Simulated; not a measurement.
A scan (energy against volume; even scaling of the relaxed cell, symmetry kept) gave these values. These are PBE (plane waves to 420 eV, PAW, scalar-relativistic) values and carry that method's errors.

Bulk modulus B₀ (third-order Birch-Murnaghan fit): 168 GPa
Pressure derivative B₀′ (fit): 5.2
Equilibrium volume of the fit: 12.95 Å³/atom

Of these crystals, all scanned alike, which one is it?
A. Cu₃Pt (Cu3Au type)
B. BAs (zinc blende)
C. CuI (zinc blende)
D. Mg₂Si (antifluorite type, space group Fm-3m)

A, Cu₃Pt (Cu3Au type). The others have, for the bulk modulus: Mg2Si 54.0 GPa, CuI 38.9 GPa, BAs 131 GPa

All were relaxed with their symmetry unable to fall. Cu3Pt is run without spin polarisation. CuI is run without spin polarisation. Spin-orbit coupling is left out.

(A scan under strain: stresses follow from slopes of the energy per volume, elastic moduli from its curvatures.)
